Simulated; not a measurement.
## Defects and dopants in LuAlSi

Calculated with a plane-wave PAW code (scalar-relativistic, PAW set soft_2), not measured. The host crystal, relaxed (Kohn–Sham gap 0.00 eV):

Space group Cmcm (No. 63). a = 3.939 Å, b = 9.884 Å, c = 5.557 Å, α = 90.00°, β = 90.00°, γ = 90.00°
```tsv
atom	site	symmetry	x	y	z
Al	4a	2/m..	0.0000	0.0000	0.5000
Lu	4c	m2m	0.0000	0.3042	0.7500
Si	4c	m2m	0.5000	0.1018	0.7500
```

Atoms are relaxed in small periodic supercells at the host's cell. Formation energies are those of the neutral defect, with atoms from and to the elements' standard states and no corrections; they are left out where an element with a U changes, an open 4f shell is known to end too high at times, atoms moved far or the cell holds a carrier in a band. Distances are those to the atoms of the nearest element, out to 1.25 times the shortest (mean and range); atoms of other elements can lie among them. They are left out where the atom moved off its site or the cell is too small to hold the shell. Moments under 0.05 μB aren't shown.

| defect | method | host atoms | formation energy (eV) | nearest element, host → defect (Å) | notes |
| --- | --- | --- | --- | --- | --- |
| Y on a Si site | PBEsol | 24 | 3.83 | 4 Al: 2.61 → 2.85 (2.84 to 2.86) | b |
| Bi on a Lu site | PBEsol | 24 | 3.38 | 5 Si: 2.88 (2.81 to 2.94) → 2.96 (2.86 to 3.02) | b |
| Lu vacancy | PBEsol | 24 | 3.69 | 5 Si: 2.88 (2.81 to 2.94) → 2.84 (2.68 to 2.93) | a |

Notes: a, atoms kept the symmetry of the start, so a distorted state could lie lower; b, one start alone.

Among the PBEsol rows the formation energy rises in the order Bi on a Lu site (3.38), Lu vacancy (3.69), Y on a Si site (3.83).

Caveats: small cells.

Wall time of the runs, where recorded: PBEsol single point (3 runs, 24 atoms), 7 to 9.8 s each; PBEsol cell relaxation (3 runs, 6 atoms), 17 to 31 s each; PBEsol relaxation (3 runs, 23 to 24 atoms), 76 s to 2.7 min each. They ran on 8 threads of various Arm Neoverse and Intel Xeon processors. Launch command: `dft run input.yaml --threads 8 --pin off --max-ram 14336MiB --backend cpu --events-out ev --progress --plain --runs-dir out`. This isn't a like-for-like benchmark. The machines were shared, and the program was a development build.
